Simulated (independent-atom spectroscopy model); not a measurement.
# Ion backscattering of BaIn₃Pt

Material: BaIn₃Pt, density 8.274 g/cm³ (from a DFT-relaxed cell). Calculated for a thin film: kinematic factor at the mean atomic weight, Rutherford cross section in the laboratory frame with L'Ecuyer screening, area = atoms × cross section. Energy loss, isotope splitting and nuclear resonances are left out, resolution is ideal, and atoms about as light as the ion give no peak.

Conditions: 2 MeV ⁴He ions, scattering angle 170°.

| energy (keV) | assignment | relative intensity | kinematic factor | cross section (b/sr) |
| --- | --- | --- | --- | --- |
| 1741 | In | 100.0 | 0.8707 | 3.12 |
| 1781 | Ba | 43.5 | 0.8907 | 4.08 |
| 1844 | Pt | 84.0 | 0.9218 | 7.87 |
